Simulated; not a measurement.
Crystals of one structure type (hcp (Mg type)), relaxed and computed with an electronic-structure code at the r²SCAN level (PAW).

```csv
crystal,a (Å),V (Å³/atom)
Li,[?],[?]
Sc,3.331,24.95
Y,3.686,33.50
Tc,2.737,14.21
Ru,2.705,13.51
Lu,3.504,29.00
Hf,3.198,22.35
Tl,3.523,30.08
```

Q: Fill in the missing entries.

A: 
- Li, a (Å): 3.092
- Li, V (Å³/atom): 20.96

Not the usual ambient phase: Li, hcp (Mg type). All cells were relaxed under the symmetry of their starts (and spin orders); stability against distortions was not tested throughout. Rows with no word on spin ran without spin polarisation. Scalar-relativistic: spin–orbit coupling is off unless named, which matters more the heavier the elements.

Potentials: the earlier of the program's two PAW sets. The files were generated under PBE; for other functionals the program regenerates the frozen cores, and for LDA and PBEsol the local potential too.
